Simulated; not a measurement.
Values for one crystal, relaxed and computed with PBEsol (plane waves, PAW); other levels are named.

- Volume per atom: 21.97 Å³
- Band gap: 5.01 eV (direct)
- Static dielectric constant ε0 (ions relaxed, cell fixed): 6.02
- Hole effective mass, band 1 of 3 at the edge: 2.7 along [100], 8.1 along [110], 4.9 along [111] (mₑ)
- Zone-centre stability: no imaginary mode at Γ
- Electron effective mass: 0.39 mₑ (isotropic)
- Bulk modulus (Birch–Murnaghan fit): 25.9 GPa

Question: Which compound is it?
A. AlN, rock salt
B. MgO, rock salt
C. MgS, rock salt
D. NaCl, rock salt

Answer: D, NaCl, rock salt

Space group Fm-3m (rock salt). The PBEsol relaxation kept the symmetry of its start.

Potentials: the earlier of the program's two PAW sets. The files were generated under PBE; for other functionals the program regenerates the frozen cores, and for LDA and PBEsol the local potential too.
